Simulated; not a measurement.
## CsBi and its competing phases

Computed with DFT PBE, scalar-relativistic, plane waves, PAW. All cells share a 420 eV cutoff and Γ-centred k meshes spaced at most about 0.3 Å⁻¹ (about 0.25 or finer for metals, 2π included). No spin polarisation.

The zero of energy is the elements' standard structures at the same level; no fitted shifts are applied.

Temperature and zero-point effects are left out. These runs have no spin–orbit coupling, which can matter for Bi.

The competitors are the elements and 4 reference phases of this chemical system (from databases or known types: Cs3Bi, Cs3Bi2, CsBi, CsBi2), relaxed at the same level; other known phases may be missing.

The candidate was reached from: RbCl type (Pm-3m).

```xyz
2
Lattice="4.5712 0.0000 0.0000 0.0000 4.5712 0.0000 0.0000 0.0000 4.5712" Properties=species:S:1:pos:R:3 pbc="T T T"
Cs    0.0000    0.0000    0.0000
Bi    2.2856    2.2856    2.2856
```

**Question.** Is it stable, and against what?

**Answer.** Not the lowest form: another structure of the same formula lies lower. Its formation energy is 0.036 eV/atom. The lowest competing phase at this composition is this:

| phase | space group | source | share of atoms | ΔE_f (eV/atom) |
| --- | --- | --- | --- | --- |
| CsBi | P2_1/c (No. 14) | Materials Project | 1.0000 | -0.402 |

The candidate lies 0.44 eV/atom above this phase. The candidate matches no cell in the subsets of the Crystallography Open Database and the Materials Project at hand. The margin is far too high for a likely synthesis. It has the caesium chloride type.
